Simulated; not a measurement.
**Question.** SrAg$_{2}$Ge$_{2}$ in space group I4/mmm (No. 139; Ge on 4e, Ag on 4d, Sr on 2a) is relaxed with PBE in a plane-wave PAW code. What lattice parameters of the conventional cell result?

**Answer.** a = 4.510 Å, c = 10.861 Å.

**Question.** Give the free coordinates with the occupied sites.

**Answer.** In one choice of origin and axes:

| atom | site | symmetry | x | y | z |
|---|---|---|---|---|---|
| Ge | 4e | 4mm | 0.0000 | 0.0000 | 0.3853 |
| Ag | 4d | -4m2 | 0.0000 | 0.5000 | 0.2500 |
| Sr | 2a | 4/mmm | 0.0000 | 0.0000 | 0.0000 |

**Question.** Is it a metal or does it have a gap at this level?

**Answer.** No gap at this level.

The workflow started from an entry of the Crystallography Open Database (COD). Whether it is the stable phase at ambient conditions was not checked. The cell was relaxed with PBE under the symmetry of its start; whether a distortion lowers the energy is not shown. No spin polarisation was allowed. Scalar-relativistic: spin–orbit coupling is off unless named, which matters more the heavier the elements.

Potentials: the later of the program's two PAW sets.
